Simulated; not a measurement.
W2N: one structure

```
CELL_PARAMETERS angstrom
      2.98439     0.00000     0.00000
      0.00000     2.98439     0.00000
      0.00000     0.00000     4.18712
ATOMIC_POSITIONS crystal
  W  0.00000 0.00000 0.00000
  W  0.50000 0.50000 0.50000
  N  0.50000 0.50000 0.00000
```

Task: Convert this structure to an XYZ file.

Result: 
```xyz
3
Lattice="2.9844 0.0000 0.0000 0.0000 2.9844 0.0000 0.0000 0.0000 4.1871" Properties=species:S:1:pos:R:3 pbc="T T T"
W      0.0000     0.0000     0.0000
W      1.4922     1.4922     2.0936
N      1.4922     1.4922     0.0000
```

The structure was relaxed: PBE, not spin-polarised, no dispersion term. The cell is a decorated prototype, which may or may not be a known phase. By spglib and pymatgen, symprec 0.01 Å.
